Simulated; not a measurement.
A starting guess for MgC₈:

```yaml
crystal:
  lattice:
    - [4.94000, 0.00000, 0.00000]
    - [-2.47000, 4.27817, 0.00000]
    - [0.00000, 0.00000, 3.71051]
  atoms:
    - { symbol: C, position: [0.16667, 0.33333, 0.00000] }
    - { symbol: C, position: [0.16667, 0.83333, 0.00000] }
    - { symbol: C, position: [0.66667, 0.33333, 0.00000] }
    - { symbol: C, position: [0.66667, 0.83333, 0.00000] }
    - { symbol: C, position: [0.33333, 0.16667, 0.00000] }
    - { symbol: C, position: [0.33333, 0.66667, 0.00000] }
    - { symbol: C, position: [0.83333, 0.16667, 0.00000] }
    - { symbol: C, position: [0.83333, 0.66667, 0.00000] }
    - { symbol: Mg, position: [0.00000, 0.00000, 0.50000] }
```

Task: What pressure and largest force component does PBE+D3(BJ) in a plane-wave PAW code find here?

Result: 11.4 GPa and 1.27 eV/Å.

Task: Cell and atoms are relaxed under the start's symmetry. What changes?

Result: The volume grows by 2.7 % and the energy changes by -21 meV/atom; space group P6/mmm. Structure at the end of this first relaxation, on an 8×8×9 k-mesh:
```yaml
crystal:
  lattice:
    - [5.01563, 0.00000, 0.00000]
    - [-2.50782, 4.34366, 0.00000]
    - [0.00000, 0.00000, 3.69804]
  atoms:
    - { symbol: C, position: [0.16881, 0.33762, 0.00000] }
    - { symbol: C, position: [0.16881, 0.83119, 0.00000] }
    - { symbol: C, position: [0.66667, 0.33333, 0.00000] }
    - { symbol: C, position: [0.66238, 0.83119, 0.00000] }
    - { symbol: C, position: [0.33762, 0.16881, 0.00000] }
    - { symbol: C, position: [0.33333, 0.66667, 0.00000] }
    - { symbol: C, position: [0.83119, 0.16881, 0.00000] }
    - { symbol: C, position: [0.83119, 0.66238, 0.00000] }
    - { symbol: Mg, position: [0.00000, 0.00000, 0.50000] }
```

A made-up cell: Mg was put between the layers of graphite stacked directly atop each other, one Mg for four graphite cells; neither database checked (COD, Materials Project) lists it. Whether it is the stable phase at ambient conditions was not checked. The cell was relaxed with PBE+D3(BJ) under the symmetry of its start; its stability against distortions is not shown here.

Potentials: the later of the program's two PAW sets.
